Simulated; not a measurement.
The relaxed structure here is a generated cell of TiS2: the first start was made by placing the elements on the sites of a structure type, and the end was not matched to a known phase here, so it may be hypothetical. Known forms of TiS2 include space group No. 164.

One stationary structure of TiS₂. The numbers are results of PBEsol (plane waves to 420 eV, PAW, scalar-relativistic), not measurements.

```xyz
6
Lattice="-2.3878 2.3878 4.9493 2.3878 -2.3878 4.9493 2.3878 2.3878 -4.9493" Properties=species:S:1:pos:R:3 pbc="T T T"
Ti     0.0000     0.0000     4.9493
Ti     2.3878     0.0000     2.4747
S      0.0000     0.0000     2.5666
S      2.3878     0.0000     0.0920
S      2.3878     0.0000     4.8574
S      0.0000     0.0000     7.3320
```

Question: Find the space group and the Wyckoff positions (tolerance 0.01 Å).

Answer: Space group I4₁/amd, origin choice 1 (No. 141); a = b = 4.7756 Å, c = 9.8987 Å, α = β = γ = 90.00°

```
atom  site  symmetry       x       y       z
----  ----  --------  ------  ------  ------
Ti      4b      -4m2  0.0000  0.0000  0.5000
S       8e      2mm.  0.0000  0.0000  0.2593
```

This is the anatase type.

Question: Give the shortest distances between elements (the closest pairs, up to four, under 3.6 Å).

Answer: S–Ti 2.38 Å; S–S 3.31 Å; Ti–Ti 3.44 Å.

```yaml
volume_per_atom: 18.81 Å³
band_gap: no gap (metallic)
Density of states at the Fermi level: about 0.23 states/eV/atom (0.05 eV Fermi–Dirac broadening, 14×14×14 k-mesh)
```

No spin polarisation in the result.

The run could not lose the symmetry of its start: the end is stationary, and may be a saddle point rather than a minimum.
